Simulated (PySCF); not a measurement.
# Data sheet of CH3GaI2 (SMILES [CH3][Ga]([I])[I])

**Molecular properties.** Dipole moment: 2.05 D (PBE/def2-TZVP, PySCF) [1]. Dipole moment: 2.12 D (PBE0/def2-TZVP, PySCF) [1]. Highest occupied level: -6.40 eV (PBE/def2-TZVP, PySCF) [1]. Highest occupied level: -7.52 eV (PBE0/def2-TZVP, PySCF) [1]. Mean static polarisability: 112 bohr³ (PBE/def2-TZVP, PySCF) [1]. Mean static polarisability: 108 bohr³ (PBE0/def2-TZVP, PySCF) [1]. Orbital gap: 4.05 eV (PBE/def2-TZVP, PySCF) [1]. Orbital gap: 5.89 eV (PBE0/def2-TZVP, PySCF) [1].

[1] gas phase, geometry PBE0-D3(BJ)/def2-SVP.

Levels differ between rows, so values are not all on one footing.
